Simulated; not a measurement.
CaO:
```yaml
crystal:
  lattice:
    - [3.88698, 0.00000, 0.00000]
    - [-1.94349, 3.36622, 0.00000]
    - [0.00000, 0.00000, 31.00000]
  atoms:
    - { symbol: Ca, position: [0.33333, 0.66667, 0.46149] }
    - { symbol: O, position: [0.66667, 0.33333, 0.46292] }
    - { symbol: O, position: [0.33333, 0.66667, 0.53708] }
    - { symbol: Ca, position: [0.66667, 0.33333, 0.53851] }
```
Free-standing layer in the xy plane with vacuum along z and no interaction between images.

Relaxed with PBE.

Task: Tabulate the total density of states from DFT-PBE with PAW potentials.

Result: States/eV per cell of 4 atoms, means over 0.25 eV bins, energy of the bin centre from the valence-band maximum.

```tsv
E (eV)	total
-7.90	0.00
-7.65	0.00
-7.40	0.00
-7.15	0.00
-6.90	0.00
-6.65	0.00
-6.40	0.00
-6.15	0.00
-5.90	0.00
-5.65	0.00
-5.40	0.00
-5.15	0.00
-4.90	0.00
-4.65	0.00
-4.40	0.00
-4.15	0.00
-3.90	0.00
-3.65	0.00
-3.40	0.00
-3.15	0.00
-2.90	0.00
-2.65	0.00
-2.40	0.00
-2.15	0.00
-1.90	0.00
-1.65	0.00
-1.40	1.78
-1.15	9.23
-0.90	5.50
-0.65	9.84
-0.40	16.42
-0.15	3.75
0.10	1.47
0.35	0.00
0.60	0.00
0.85	0.00
1.10	0.00
1.35	0.00
1.60	0.00
1.85	0.00
2.10	0.00
2.35	0.00
2.60	0.00
2.85	0.26
3.10	0.48
3.35	0.64
3.60	1.21
3.85	1.25
```

Space group P-3m1. The layer was typed in or built on a layer type; whether it exists free-standing was not checked. The PBE relaxation kept the symmetry of its start; whether a distortion lowers the energy is not shown.

Potentials: the later of the program's two PAW sets.
